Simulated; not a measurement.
CsCl:
```xyz
2
Lattice="0.0000 3.4490 3.4490 3.4490 0.0000 3.4490 3.4490 3.4490 0.0000" Properties=species:S:1:pos:R:3 pbc="T T T"
Cs     0.0000     0.0000     0.0000
Cl     3.4490     3.4490     3.4490
```

Relaxed with PBEsol. Special points in fractions of this cell's reciprocal vectors: Γ (0.000, 0.000, 0.000); X (0.500, 0.000, 0.500); U (0.625, 0.250, 0.625); K (0.375, 0.375, 0.750); L (0.500, 0.500, 0.500); W (0.500, 0.250, 0.750).

### Question
List the band energies nearest the valence-band maximum at these points for PBEsol with spin–orbit coupling in a plane-wave PAW code.

### Answer
In eV from the valence-band maximum; about four levels below and three above (degenerate sets whole), none deeper than 8.9 eV; points with the same levels are listed once.

```tsv
k	below	above
Γ	-0.07 -0.07 -0.07 -0.07	4.82 4.82 6.87 6.87 6.87 6.87
X	-0.05 -0.05 0.00 0.00	5.28 5.28 7.33 7.33
U	-0.25 -0.25 -0.09 -0.09	6.03 6.03 7.86 7.86
L	-0.55 -0.55 -0.49 -0.49	6.90 6.90 7.70 7.70
W	-0.12 -0.12 -0.06 -0.06	6.72 6.72 6.74 6.74
```

Space group Fm-3m (rock salt). The first step of the workflow began from a Materials Project structure, measured or hypothetical; the Crystallography Open Database files this formula in space group No. 225, but the cells were not matched. It is not the phase usual at ambient conditions (space group No. 221). The PBEsol relaxation kept the symmetry of its start; whether a distortion lowers the energy is not shown.

Potentials: the earlier of the program's two PAW sets. The files were generated under PBE; for other functionals the program regenerates the frozen cores, and for LDA and PBEsol the local potential too.
